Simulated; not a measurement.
Formation energies at 0 K from PBE in a plane-wave PAW code, against the elements in the same set-up, with no fitted corrections:

```json
[
 {"phase": "LiAg3, I4/mmm (Li on 2a, Ag on 4d, Ag on 2b)", "ΔH_f (eV/atom)": "-0.153"},
 {"phase": "Li3Ag, Fm-3m (Li on 8c, Li on 4b, Ag on 4a)", "ΔH_f (eV/atom)": "-0.158"}
]
```

Q: Is LiAg, CsCl type stable against these phases and the elements? Estimate its formation energy too.

A: Its ΔH_f is -0.226 eV/atom. The lowest competing mixture is 0.50 LiAg3 + 0.50 Li3Ag (fractions of atoms) at -0.155 eV/atom, so it lies 70 meV/atom below it and is stable within this set. The full set behind this holds at least three quarters of the ordered compounds of these elements in the selection from the Crystallography Open Database that was checked; others could change the result.

Standing as an ambient phase not checked: LiAg, CsCl type; LiAg3, I4/mmm (Li on 2a, Ag on 4d, Ag on 2b); Li3Ag, Fm-3m (Li on 8c, Li on 4b, Ag on 4a). Perhaps ordered models of mixed-site phases: Li3Ag, Fm-3m (Li on 8c, Li on 4b, Ag on 4a). All cells were relaxed under the symmetry of their starts (and spin orders); stability against distortions was not tested throughout. Rows with no word on spin ran without spin polarisation. Spin–orbit coupling is left out wherever it is not named.

Potentials: the later of the program's two PAW sets.

Formation energies count from the lowest solids of the elements computed at the same level, not from gases.
